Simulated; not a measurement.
The relaxed structure here is a generated cell of GaCo: the first start was made by placing the elements on the sites of a structure type, and the end was not matched to a known phase here, so it may be hypothetical.

A relaxed cell of GaCo (P-6m2 (No. 187)), relaxed on a k-mesh at least as fine as the one used below. Calculation: PBEsol (plane waves to 420 eV, PAW, scalar-relativistic). Γ-centred k-mesh 7×14×9 on the run's cell (coarser than for final values), Fermi–Dirac smearing 0.05 eV.

```xyz
4
Lattice="5.4581 0.0000 0.0000 -1.3645 2.3634 0.0000 0.0000 0.0000 3.7385" Properties=species:S:1:pos:R:3 pbc="T T T"
Ga     0.0000     0.0000     0.0000
Ga     2.7291     0.0000     0.0000
Co     0.0000     1.5756     1.8693
Co     2.7291     1.5756     1.8693
```
Spin-polarised start, with parallel moments on Co.

Every atom was then displaced, and the forces became (eV/Å):

```
atom     Fx     Fy     Fz
----  -----  -----  -----
Ga1    0.50   0.29   0.62
Ga2   -0.48  -1.39   1.10
Co3    0.29   0.51  -1.12
Co4   -0.30   0.60  -0.59
```

Problem. Which atom was moved farthest relative to the others, and in which direction?

Solution. Ga2, by (0.01, 0.17, -0.10) Å (0.20 Å, mean shift removed); the next is Co3 with 0.15 Å. Its force makes an angle of 164° with its move.

All displacements (Å):

| atom | ux | uy | uz |
|---|---|---|---|
| Ga1 | -0.016 | -0.069 | 0.073 |
| Ga2 | -0.019 | 0.143 | -0.044 |
| Co3 | -0.052 | -0.136 | 0.159 |
| Co4 | -0.012 | -0.050 | 0.029 |

Problem. Estimate the energy cost of the displacement in the harmonic approximation and compare with the calculation.

Solution. For a harmonic well ΔE = −½ Σ F·u = 0.264 eV a cell, or 66 meV/atom. The calculated energy relative to the undisplaced cell is +0.07 eV/atom, so the harmonic estimate holds well.

Spin state reached: ferromagnetic (net 0.33 μB/atom), from parallel starting moments; other spin orders were not run from this start.

The run that gave the undisplaced cell could not lose the symmetry of its start; a randomly shaken copy of 4 atoms returns to this structure.
